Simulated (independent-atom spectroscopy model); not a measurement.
**Neutron scattering length density of Nb₂O₅**

Material: Nb₂O₅, density 4.6 g/cm³ (nominal value). Computed from tabulated neutron scattering lengths and cross sections; absorption goes as the wavelength, and magnetic scattering is left out.

Wavelength 1.798 Å.

- Scattering length density: 4.50 × 10⁻⁶ Å⁻²
- Critical q: 0.0150 Å⁻¹
- Absorption coefficient: 0.0240 cm⁻¹
- Incoherent coefficient: 5.00e-05 cm⁻¹
- N × coherent cross section (no crystal structure): 0.351 cm⁻¹
- 1/e length, absorption and incoherent: 416 mm
- X-ray scattering length density at Cu Kα (rₑNΣf₁, Henke): 35.9 × 10⁻⁶ Å⁻²
